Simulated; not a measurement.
According to the unnamed program at the r²SCAN level (PAW), CsCl in the rock salt structure (Fm-3m) relaxes to a = 7.007 Å. Cs has 6 nearest neighbours from 3.50 Å (octahedral); Cl has 6 nearest neighbours from 3.50 Å (octahedral). Its formation energy from the elements is -211 kJ/mol of atoms, with no fitted shifts.

It is gapped at this level: 5.48 eV (smallest direct gap 5.51 eV). The valence maximum lies at X and the conduction minimum at Γ. HSE06 on the same cell gives 6.17 eV. Gap from r²SCAN with spin–orbit coupling: 5.41 eV. The electron mass is 0.42 mₑ (isotropic).

The bulk modulus is 143 kbar. Bader charges are Cs +0.86, Cl -0.86 e.

The first step of the workflow began from a Materials Project structure, measured or hypothetical; the Crystallography Open Database files this formula in space group No. 225, but the cells were not matched. It is not the phase usual at ambient conditions (space group No. 221). The cell was relaxed with r²SCAN under the symmetry of its start; its stability against distortions is not shown here. The references are the lowest solids computed at this level, not always the standard phases (solids in place of the gases). Spin–orbit coupling is left out wherever it is not named.

Potentials: the later of the program's two PAW sets.
